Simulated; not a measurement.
Input file for the unnamed code:

Unnamed-code input:
```yaml
crystal:
  lattice:
    - [3.8755150541, 0.0, 0.0]
    - [-1.9377575271, 3.3562944896, 0.0]
    - [0.0, 0.0, 6.6031665731]
  atoms:
    - { symbol: Hf, position: [0.0, 0.0, 0.9815824804] }
    - { symbol: Te, position: [0.6666666667, 0.3333333333, 0.2578682688] }
    - { symbol: Se, position: [0.3333333333, 0.6666666667, 0.7605592508] }
kpoints:
  mp_grid: { grid: [8, 8, 4] }
hamiltonian:
  xc: r2scan
  dispersion: d4
  pseudopotentials: { kind: paw }
scf:
  occupations: { method: gaussian, width: 0.01 }
relax:
  f_tol: 0.002
  max_steps: 60
  cell: { stress_tol: 0.008 }
output: { eigenvalues: true }
```

Output (shortened):

```
Relaxation: its limit of steps is 60 (relax.max_steps)
Pseudopotentials: kind: paw
Pseudopotential: Hf, paw, valence charge 26
Pseudopotential: Te, paw, valence charge 16
Pseudopotential: Se, paw, valence charge 16
Functional definition: r2SCAN
Crystal: 3 atoms, lattice volume = 85.890 Å³
Basis set: ecut = 500 eV, 2143 PW (Γ), exchange–correlation on 120×120×200 points (64 copies of the dense FFT grid, shifted against one another)
Bands: 35, of which v1, the nominal top of the filled ones, is band 29 counted from 1 (28 counted from 0)
Symmetry: 6 space group operations
Space group: P3m1 (ITA 156), of the structure as read, at distance tolerance 4.4e-5 Å
k-points: 35 of 256 (time reversal used)
PAW frozen core: Hf, regenerated for the run's functional
PAW frozen core: Te, regenerated for the run's functional
PAW frozen core: Se, regenerated for the run's functional
Initial wavefunctions: pseudopotential atomic-orbital guess
Eigensolver: davidson
Functional: x = r2scan, c = r2scan; τ floored in thin density (d = 2e-4 eV/Å³)
all-band conjugate gradients solve this SCF's bands
SCF 1 converged in 8 iterations: F = -28210.134927 eV  dr2 = 1.82e-8
relax step   1: F+E_penalty+E_count = -28210.13492739 eV  Δ(F+E_penalty+E_count) = +0.000e0 eV  max|allowed force component| = 1.370e-2 eV/Å  Δτ_max = 0.0000 Å  P = +0.051 GPa  Ω = 85.890 Å³  (8 SCF iters, dr2 threshold 1.00e-7 eV, accepted)
density extrapolation: transplant  |δρ|_rms = 4.326e-2 e/Å³  SAD shift = 3.381e-2 e/Å³
Crystal: 3 atoms, lattice volume = 86.310 Å³
Basis set: ecut = 500 eV, 2191 PW (Γ), exchange–correlation on 120×120×200 points (64 copies of the dense FFT grid, shifted against one another)
Initial density: handed on by an earlier stage of this run
Initial wavefunctions: those handed on with the density
SCF 2 converged in 7 iterations: F = -28210.134682 eV  dr2 = 1.69e-8
relax step   2: F+E_penalty+E_count = -28210.13468212 eV  Δ(F+E_penalty+E_count) = +2.453e-4 eV  max|allowed force component| = 4.730e-2 eV/Å  Δτ_max = 0.0082 Å  P = +0.003 GPa  Ω = 86.310 Å³  energy of the carried Pulay correction = -3.470e-5 eV  (7 SCF …
density extrapolation: transplant  |δρ|_rms = 4.318e-2 e/Å³  SAD shift = 2.782e-2 e/Å³
Crystal: 3 atoms, lattice volume = 86.038 Å³
Basis set: ecut = 500 eV, 2167 PW (Γ), exchange–correlation on 120×120×200 points (64 copies of the dense FFT grid, shifted against one another)
SCF 3 converged in 12 iterations: F = -28210.134996 eV  dr2 = 8.14e-14
relax step   3: F+E_penalty+E_count = -28210.13499634 eV  Δ(F+E_penalty+E_count) = -6.895e-5 eV  max|allowed force component| = 6.129e-3 eV/Å  Δτ_max = 0.0017 Å  P = -0.022 GPa  Ω = 86.038 Å³  energy of the carried Pulay correction = -1.224e-5 eV  (12 SCF iters, accepted)
density extrapolation: transplant  |δρ|_rms = 4.323e-2 e/Å³  SAD shift = 1.277e-3 e/Å³
Crystal: 3 atoms, lattice volume = 86.013 Å³
SCF 4 converged in 5 iterations: F = -28210.135002 eV  dr2 = 1.68e-9
relax step   4: F+E_penalty+E_count = -28210.13500153 eV  Δ(F+E_penalty+E_count) = -5.196e-6 eV  max|allowed force component| = 9.234e-4 eV/Å  Δτ_max = 0.0003 Å  P = +0.000 GPa  Ω = 86.013 Å³  energy of the carried Pulay correction = -1.024e-5 eV  (5 SCF …
Crystal: 3 atoms, lattice volume = 86.013 Å³
Initial wavefunctions: pseudopotential atomic-orbital guess (no wavefunctions were taken with the density)
SCF 5 converged in 7 iterations: F = -28210.135013 eV  dr2 = 6.18e-14
relax step   5: F+E_penalty+E_count = -28210.13501269 eV  Δ(F+E_penalty+E_count) = -1.116e-5 eV  max|allowed force component| = 9.327e-4 eV/Å  Δτ_max = 0.0000 Å  P = +0.001 GPa  Ω = 86.013 Å³  stress off target by 1.79e-3 GPa  SCF on the basis re-selected at …
SCF converged after 7 iterations
Stability not checked: this state was not tested for a lower state beside it, because too few of the mixer's solves of this state at the end of the SCF gave a …
Free energy (F): -28210.135013 eV
Harris-Foulkes:  -28210.135013 eV  (|F-HF|=0.00e0)
Internal energy: -28210.135013 eV  (E = F + TS)
E sigma→0 (E₀):  -28210.135013 eV
Fermi energy:    10.692372 eV
--- Per-component energies (eV) ---
  E_band       = -844.398791
  E_kinetic    = 720.293237
  E_local      = -11486.693994  (includes V_loc(G=0)·N_el)
  E_nonlocal   = -2154.781427
  E_hartree    = 5660.102885
  E_xc         = -496.813024
  E_vxc        = -510.128952  (∫ρ·V_xc dr)
  E_paw        = -13561.901326  (= ΣΔE_a)
  E_vpaw       = 1240.529994  (= ΣTr[D̂ρ^β])
  E_aug_tail   = -0.000246  (compensation charges beyond the density's cutoff)
  E_vtau       = 26.176831  (kinetic-family band-sum trace: ∫τ·v_τ [+ j·A + Jᵃ·Aᵃ] dr)
  E_ewald      = -6888.846611
  E_disp       = -0.336112  (pairwise vdW)
  E_core_change = -1.158393  (= ΣΔE_core)
  E_smearing   =  0.000000  (= −TS)
  E_closure    = 0.000000  (closes the sum)
  Σ components = -28210.135013   (vs F -28210.135013, Δ=0.00e0)
--- Forces (eV/Å), atoms counted from 1 ---
  atom   1  Hf     0.00000000     0.00000000    -0.00084361
  atom   2  Te     0.00000000     0.00000000     0.00093288
  atom   3  Se     0.00000000     0.00000000    -0.00008877
  max |Σ_I F_I| component: 5.00e-7 eV/Å
--- Stress (GPa, compression-positive) ---
        0.001723       0.000000       0.000000
        0.000000       0.001723       0.000000
        0.000000       0.000000      -0.001785
  P = ⅓ Tr σ = 0.0006 GPa (0.006 kbar)
  The stress holds the Pulay correction. Without it, at fixed plane waves, as pw.x and ABINIT print it: P = -0.0127 GPa
  The stress includes an estimate of the error left by incomplete SCF convergence (largest component  0.0000 GPa …
--- Band table (eV; the first three rows and the last of 35) ---
  k-point 0: bands = ["-54.3891", "-37.8895", "-37.8895", "-37.8834", "-37.8799", "-37.8799", "-26.5549", "-26.5549", "-26.5320", "-26.5320", "-26.5206", "-22.3541", "-22.3185", "-22.3185", "-3.6688", "-2.8312", "-2.8105", "-2.8101", "-2.8101", "-2.8043", …
  k-point 1: bands = ["-54.3891", "-37.8895", "-37.8895", "-37.8834", "-37.8799", "-37.8799", "-26.5549", "-26.5549", "-26.5320", "-26.5320", "-26.5206", "-22.3541", "-22.3185", "-22.3185", "-3.6342", "-2.8309", "-2.8105", "-2.8101", "-2.8101", "-2.8043", …
  k-point 2: bands = ["-54.3891", "-37.8895", "-37.8895", "-37.8834", "-37.8799", "-37.8799", "-26.5549", "-26.5549", "-26.5320", "-26.5320", "-26.5206", "-22.3542", "-22.3185", "-22.3185", "-3.5980", "-2.8306", "-2.8105", "-2.8101", "-2.8101", "-2.8043", …
  k-point 34: bands = ["-54.3864", "-37.8895", "-37.8892", "-37.8831", "-37.8797", "-37.8796", "-26.5539", "-26.5510", "-26.5336", "-26.5317", "-26.5166", "-22.3980", "-22.3707", "-22.3255", "-3.0214", "-2.8248", "-2.8242", "-2.8129", "-2.8100", "-2.8081", …
  band table: 35 of 35 bands, residual norms ≤ 1.0e-3 eV
--- Relaxed structure (4 steps of the walk, 3 accepted, 1 SCFs on fresh bases) ---
  F+E_penalty+E_count = -28210.13501269 eV   max|allowed force component| = 9.327e-4 eV/Å   (the final SCF, on the basis selected at the relaxed cell)
to start a new deck from the relaxed geometry:
  cell:  # Å, volume = 86.0134 Å³
    - [3.8796045670947668, 2.8897961961879512e-11, 0.0]
    - [-1.9398022835724098, 3.359836111727749, 0.0]
    - [0.0, 0.0, 6.5987357806815705]
  atoms:
    - { symbol: Hf, position: [0.0, 0.0, 0.9816236180835622] }
    - { symbol: Te, position: [0.6666666666666666, 0.3333333333333333, 0.25762853053077667] }
    - { symbol: Se, position: [0.33333333333333337, 0.6666666666666667, 0.760757851385661] }
```

Cost: roughly 60 core-seconds on shared cores.

The first step of the workflow began from a Materials Project structure, measured or hypothetical; the Crystallography Open Database copy checked does not list it. Whether it is the stable phase at ambient conditions was not checked. Symmetry was held in the r²SCAN+D4 relaxation; whether a distortion lowers the energy is not shown. The run is not spin-polarised. Spin–orbit coupling is left out wherever it is not named.

Potentials: the later of the program's two PAW sets.

The unnamed code is a plane-wave DFT program.
